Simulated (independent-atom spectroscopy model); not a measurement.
Calculated thin-foil intensities (RBEB ionisation, xraylib yields and rates) for an ideal detector. Only a fixed set of main lines is modelled (Kα, Kβ; from Sc Lℓ, Lη, Lα, Lβ1-4,6,15, Lγ1-3; from Gd Mα and Mβ, which are rough), and Siegbahn partners within 80 eV are merged at their weighted mean. Lines under 0.5 % are left out. Conditions: 200 keV beam, spectrum up to 40 keV.

Task: Which composition gives this spectrum?

| energy (keV) | relative intensity |
| --- | --- |
| 0.677 | 10.1 |
| 2.622 | 100.0 |
| 2.816 | 8.1 |
| 3.485 | 0.60 |
| 3.795 | 1.2 |
| 3.936 | 15.9 |
| 4.221 | 7.2 |
| 4.285 | 32.2 |
| 4.292 | 3.0 |
| 4.508 | 2.2 |
| 4.620 | 14.4 |
| 4.690 | 5.7 |
| 4.803 | 1.0 |
| 4.935 | 4.9 |
| 5.065 | 0.63 |
| 5.281 | 2.2 |
| 5.549 | 1.3 |
| 28.317 | 1.4 |
| 28.612 | 2.6 |
| 30.625 | 2.5 |
| 30.973 | 4.6 |
| 32.276 | 0.76 |
| 34.964 | 1.3 |

In this model the signal per atom, relative to the largest, is 0.606 for the peak at 0.677, 1.00 for the peak at 2.622, 0.957 for the peak at 3.936, 0.965 for the peak at 4.285.

A. Cs₂ICl₆F
B. Cs₂I₂Cl₅F₂
C. Cs₂I₂Cl₆F₃
D. Cs₂I₃Cl₆F

Result: A. Assignments: 0.677 F Kα1,2, 2.622 Cl Kα1,2, 2.816 Cl Kβ1,3, 3.485 I Lℓ, 3.795 Cs Lℓ, 3.936 I Lα1,2, 4.221 I Lβ1, 4.285 Cs Lα1,2, 4.292 I Lβ3,4, 4.508 I Lβ2,15, 4.620 Cs Lβ1, 4.690 Cs Lβ3,4, 4.803 I Lγ1, 4.935 Cs Lβ2,15, 5.065 I Lγ2,3, 5.281 Cs Lγ1, 5.549 Cs Lγ2,3, 28.317 I Kα2, 28.612 I Kα1, 30.625 Cs Kα2, 30.973 Cs Kα1, 32.276 I Kβ1,3, 34.964 Cs Kβ1,3. Intensity over signal per atom gives F 10.1/0.606 ≈ 17, Cl 100.0/1.00 ≈ 100, I 15.9/0.957 ≈ 17, Cs 32.2/0.965 ≈ 33, in the ratio 1 : 6 : 1 : 2.
